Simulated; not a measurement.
SiC (P6_3mc) was relaxed and computed twice (plane waves, PAW), once with LDA and once with PBE.

```tsv
	run 1	run 2
cell	a = 3.095 Å, b = 3.095 Å, c = 40.502 Å, α = 90.00°, β = 90.00°, γ = 120.00°	a = b = 3.059 Å, c = 40.033 Å, α = β = 90.00°, γ = 120.00°
gap (eV)	1.98	1.93
ΔH_f (eV/atom)	-0.20	-0.28
highest Γ mode, no LO–TO term (cm⁻¹)	934	963
electron conductivity mass (mₑ)	0.41	0.41
```

Problem. Which run used which functional?

Solution. Run 1 is PBE, run 2 is LDA.

Not the usual ambient phase: SiC, P6_3mc (Pearson symbol hP32). All cells were relaxed under the symmetry of their starts (and spin orders); stability against distortions was not tested throughout.

Potentials: the later of the program's two PAW sets.

The program is a plane-wave DFT code.

Formation energies count from the lowest solids of the elements computed at the same level, not from gases.
